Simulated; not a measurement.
A geometry of BaTiO₃ away from equilibrium: step 2 of the relaxation of a relaxed BaTiO3 cell, doubled along one cell vector, shaken by Gaussian noise of σ = 0.08 Å a coordinate. The numbers are results of PBEsol (plane waves to 420 eV, PAW, scalar-relativistic), not measurements. Γ-centred k-mesh 7×4×4 on the run's cell (coarser than for final values), Fermi–Dirac smearing 0.05 eV.

```xyz
10
Lattice="3.4853 -0.0004 -0.0130 -0.0007 6.9649 -0.0726 -0.0236 -0.0657 6.2875" Properties=species:S:1:pos:R:3:forces:R:3 pbc="T T T" free_energy=-20044.326 pressure_GPa=-0.5
Ba     1.7704     1.8556     3.3446   -0.0140   -1.1245    0.2574
Ba     1.8238     5.2039     3.3464   -0.1411    0.8589    0.0371
Ti    -0.0316    -0.0591     0.7633   -0.5538   -1.1937    0.4807
Ti    -0.0318     3.3794     0.7299   -0.5140    0.3213   -0.2049
O      1.7298     1.7781     5.6800    0.0997    0.4576    0.1339
O      1.9253     5.0798     5.7018    0.8577    0.1797   -0.0652
O      1.7690     0.0211     1.5444   -0.0129    0.0894    0.2694
O      1.7637     3.4712     1.6066    0.0202    0.3784   -0.5002
O      0.0096     1.7237     1.5787    0.2357    0.1886    0.0474
O      0.0530     5.2511     1.6335    0.0226   -0.1555   -0.4557
```

Positions in Å, forces in eV/Å, free energy of the cell in eV (comparable only within this code, potentials and settings). Largest force: 1.40 eV/Å, on Ti3 (atoms numbered as listed); the geometry lies 1.10 eV/atom above the end of its relaxation.

No spin polarisation in the result.

Of the parent cell (P4mm (No. 99)): The first start was generated by placing the elements on the sites of a structure type. A measured structure of BaTiO3 has the same space group, P4mm (No. 99); the sites were not compared with it.

The first start was generated by placing the elements on the sites of a structure type. A measured structure of BaTiO3 has the same space group, R3m (No. 160); the sites were not compared with it. Another known form has space group No. 99.
